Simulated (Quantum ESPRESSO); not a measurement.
Ge4AsSi2Al, input and log of a self-consistent run

Computed values, not a measurement. The program is pw.x of Quantum ESPRESSO 7.5 (plane-wave density functional theory). The cell is made up: 8 atoms on a zincblende/diamond lattice, with randomly drawn elements, strain and displacements, not relaxed. PseudoDojo standard norm-conserving files (v0.5 for PBE, v0.4.1 for LDA and PBEsol) set the functional; there is no spin polarisation, spin-orbit coupling or dispersion term, and the masses in the input are unused placeholders.

Input:

```
&control calculation='scf', pseudo_dir='./dojo.nc.sr.pbe.v0_5.standard.upf', outdir='./o', disk_io='low', tprnfor=.true., tstress=.true. /
&system ibrav=0, nat=8, ntyp=4, nbnd=51, ecutwfc=84.00895049, nosym=.true., tot_charge=0,
 occupations='smearing', smearing='fd', degauss=0.0073498644
/
&electrons conv_thr=7.350e-09, electron_maxstep=60, /
ATOMIC_SPECIES
Al 1.0 Al.upf
As 1.0 As.upf
Ge 1.0 Ge.upf
Si 1.0 Si.upf
CELL_PARAMETERS angstrom
5.5464 0.0 0.0
0.0 5.5464 0.0
0.0 0.0 5.6124
ATOMIC_POSITIONS angstrom
Ge 0.022 0.0021 -0.0746
As -0.0192 2.7488 2.78
Si 2.7079 -0.0039 2.839
Ge 2.7922 2.754 0.0105
Ge 1.4137 1.4319 1.3781
Al 1.3309 4.1042 4.192
Ge 4.1547 1.3471 4.229
Si 4.165 4.1698 1.362
K_POINTS automatic
6 6 6 1 1 1
```

The log is shortened where brackets say so; the opening notice, blank lines, dates and the lines on written files are dropped, and the path of the files is cut. It prints rydbergs, bohrs and kilobars, and counts compression as positive stress.

```
     Program PWSCF v.7.5
     Parallel version (MPI & OpenMP), running on       4 processor cores
     Number of MPI processes:                 4
     Threads/MPI process:                     1
     [start-up lines left out]
     bravais-lattice index     =            0
     lattice parameter (alat)  =      10.4812  a.u.
     unit-cell volume          =    1165.1118 (a.u.)^3
     number of atoms/cell      =            8
     number of atomic types    =            4
     number of electrons       =        82.00
     number of Kohn-Sham states=           51
     kinetic-energy cutoff     =      84.0090  Ry
     charge density cutoff     =     336.0358  Ry
     scf convergence threshold =      7.3E-09
     mixing beta               =       0.7000
     number of iterations used =            8  plain     mixing
     Exchange-correlation= PBE
                           (   1   4   3   4   0   0   0)
     [axes and pseudopotential details left out]
   Cartesian axes
     site n.     atom                  positions (alat units)
         1        Ge     tau(   1) = (   0.0039665   0.0003786  -0.0134502  )
         2        As     tau(   2) = (  -0.0034617   0.4956008   0.5012260  )
         3        Si     tau(   3) = (   0.4882266  -0.0007032   0.5118636  )
         4        Ge     tau(   4) = (   0.5034256   0.4965383   0.0018931  )
         5        Ge     tau(   5) = (   0.2548861   0.2581675   0.2484675  )
         6        Al     tau(   6) = (   0.2399574   0.7399755   0.7558056  )
         7        Ge     tau(   7) = (   0.7490805   0.2428783   0.7624766  )
         8        Si     tau(   8) = (   0.7509375   0.7518030   0.2455647  )
     number of k points=   108  Fermi-Dirac smearing, width (Ry)=  0.0073
     Number of k-points >= 100: set verbosity='high' to print them.
     Dense  grid:   121169 G-vectors     FFT dimensions: (  64,  64,  64)
     Estimated max dynamical RAM per process >     496.51 MB
     Estimated total dynamical RAM >       1.85 GB
     Initial potential from superposition of free atoms
     starting charge      81.9928, renormalised to      82.0000
     Starting wfcs are   57 randomized atomic wfcs
     total cpu time spent up to now is        9.4 secs
     per-process dynamical memory:   423.1 Mb
     Self-consistent Calculation
     iteration #  1     ecut=    84.01 Ry     beta= 0.70
     Davidson diagonalization with overlap
     ethr =  1.00E-02,  avg # of iterations =  4.0
     Threshold (ethr) on eigenvalues was too large:
     Diagonalizing with lowered threshold
     Davidson diagonalization with overlap
     ethr =  2.39E-04,  avg # of iterations =  6.5
     total cpu time spent up to now is       63.2 secs
     total energy              =    -948.19354088 Ry
     estimated scf accuracy    <       0.21208062 Ry
     iteration #  2     ecut=    84.01 Ry     beta= 0.70
     Davidson diagonalization with overlap
     ethr =  2.59E-04,  avg # of iterations =  2.4
     total cpu time spent up to now is       85.0 secs
     total energy              =    -948.20169225 Ry
     estimated scf accuracy    <       0.06363055 Ry
     iteration #  3     ecut=    84.01 Ry     beta= 0.70
     Davidson diagonalization with overlap
     ethr =  7.76E-05,  avg # of iterations =  2.3
     total cpu time spent up to now is      106.9 secs
     total energy              =    -948.22057552 Ry
     estimated scf accuracy    <       0.01946131 Ry
     iteration #  4     ecut=    84.01 Ry     beta= 0.70
     Davidson diagonalization with overlap
     ethr =  2.37E-05,  avg # of iterations =  2.8
     total cpu time spent up to now is      127.8 secs
     total energy              =    -948.22403738 Ry
     estimated scf accuracy    <       0.00037045 Ry
     iteration #  5     ecut=    84.01 Ry     beta= 0.70
     Davidson diagonalization with overlap
     ethr =  4.52E-07,  avg # of iterations =  9.8
     total cpu time spent up to now is      159.5 secs
     total energy              =    -948.22417296 Ry
     estimated scf accuracy    <       0.00007249 Ry
     iteration #  6     ecut=    84.01 Ry     beta= 0.70
     Davidson diagonalization with overlap
     ethr =  8.84E-08,  avg # of iterations =  2.2
     total cpu time spent up to now is      180.0 secs
     total energy              =    -948.22418767 Ry
     estimated scf accuracy    <       0.00001204 Ry
     iteration #  7     ecut=    84.01 Ry     beta= 0.70
     Davidson diagonalization with overlap
     ethr =  1.47E-08,  avg # of iterations =  2.0
     total cpu time spent up to now is      201.8 secs
     total energy              =    -948.22419051 Ry
     estimated scf accuracy    <       0.00000064 Ry
     iteration #  8     ecut=    84.01 Ry     beta= 0.70
     Davidson diagonalization with overlap
     ethr =  7.86E-10,  avg # of iterations =  3.2
     total cpu time spent up to now is      226.0 secs
     total energy              =    -948.22419066 Ry
     estimated scf accuracy    <       0.00000007 Ry
     iteration #  9     ecut=    84.01 Ry     beta= 0.70
     Davidson diagonalization with overlap
     ethr =  8.72E-11,  avg # of iterations =  2.3
     total cpu time spent up to now is      248.9 secs
     total energy              =    -948.22419069 Ry
     estimated scf accuracy    <       0.00000002 Ry
     iteration # 10     ecut=    84.01 Ry     beta= 0.70
     Davidson diagonalization with overlap
     ethr =  1.94E-11,  avg # of iterations =  2.1
     total cpu time spent up to now is      270.0 secs
     End of self-consistent calculation
     [lines on levels left out]
!    total energy              =    -948.22419069 Ry
     estimated scf accuracy    <          2.0E-09 Ry
     smearing contrib. (-TS)   =      -0.00110981 Ry
     internal energy E=F+TS    =    -948.22308088 Ry
     The total energy is F=E-TS. E is the sum of the following terms:
     one-electron contribution =    -579.19972350 Ry
     hartree contribution      =     337.81189603 Ry
     xc contribution           =    -230.57851212 Ry
     ewald contribution        =    -476.25674130 Ry
     convergence has been achieved in  10 iterations
     Forces acting on atoms (cartesian axes, Ry/au):
     atom    1 type  3   force =     0.00712942   -0.01690866    0.04301501
     atom    2 type  2   force =    -0.02105812    0.01883651   -0.01049302
     atom    3 type  4   force =     0.02399633   -0.01684958   -0.02292277
     atom    4 type  3   force =     0.00736916    0.04324386   -0.01465965
     atom    5 type  3   force =     0.00385067   -0.05439836    0.00568867
     atom    6 type  1   force =     0.03685972    0.00751108    0.00488158
     atom    7 type  3   force =    -0.03491825   -0.01098562   -0.02077300
     atom    8 type  4   force =    -0.02322894    0.02955079    0.01526318
     Total force =     0.120343     Total SCF correction =     0.000263
     Computing stress (Cartesian axis) and pressure
          total   stress  (Ry/bohr**3)                   (kbar)     P=       57.18
   0.00040856  -0.00001255  -0.00004863           60.10       -1.85       -7.15
  -0.00001255   0.00041363  -0.00002600           -1.85       60.85       -3.83
  -0.00004863  -0.00002600   0.00034395           -7.15       -3.83       50.60
     init_run     :      8.83s CPU      9.19s WALL (       1 calls)
     electrons    :    256.10s CPU    260.63s WALL (       1 calls)
     forces       :      3.12s CPU      3.13s WALL (       1 calls)
     stress       :     10.58s CPU     10.86s WALL (       1 calls)
     [timing details left out]
     PWSCF        :   4m38.97s CPU   4m44.21s WALL
     JOB DONE.
```

In other units: free energy -12901.247 eV for the cell, pressure 5.72 GPa, largest force component 1.399 eV/Å. A rerun of this cell at 1437 eV and a 8 x 8 x 8 mesh moved values by no more than 0.003 eV in energy, 0.02 GPa in stress and 0.002 eV/Å in force.